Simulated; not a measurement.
## Is this Ti2Ge stable against decomposition?

The calculation used DFT PBE, scalar-relativistic, plane waves, PAW. All cells share a 420 eV cutoff and Γ-centred k meshes spaced at most about 0.3 Å⁻¹ (about 0.25 or finer for metals, 2π included). No spin polarisation.

The zero of energy is the elements' standard structures at the same level; no fitted shifts are applied.

Temperature and zero-point effects are left out.

The competitors are the elements and 6 reference phases of this chemical system (from databases or known types: Ti3Ge, Ti5Ge3, Ti5Ge4, Ti6Ge5, TiGe, TiGe2), relaxed at the same level; other known phases may be missing.

The candidate was reached from: random cell.

```
CELL_PARAMETERS angstrom
4.67766 0.00000 0.00000
-2.33883 4.05097 0.00000
0.00000 0.00000 2.76481
ATOMIC_POSITIONS crystal
Ti 0.33333 0.66667 0.00000
Ti 0.66667 0.33333 0.00000
Ge 0.00000 0.00000 0.00000
```

Question: Is it stable, and against what?

Answer: Not stable. Its formation energy is 0.062 eV/atom. The lowest competing mixture at this composition is this:

```json
{"phase": "Ti", "space group": "-", "source": "element", "share of atoms": "0.1111", "ΔE_f (eV/atom)": "-0.0055"}
{"phase": "Ti5Ge3", "space group": "P6_3/mcm (No. 193)", "source": "COD", "share of atoms": "0.8889", "ΔE_f (eV/atom)": "-0.701"}
```

The lowest database cell of Ti (-0.0055) lies slightly below the reference, hence the non-zero entry.

The mixture lies at -0.624 eV/atom, and the candidate lies 0.69 eV/atom above it. The candidate matches no cell in the subsets of the Crystallography Open Database and the Materials Project at hand. The margin is far too high for a likely synthesis.
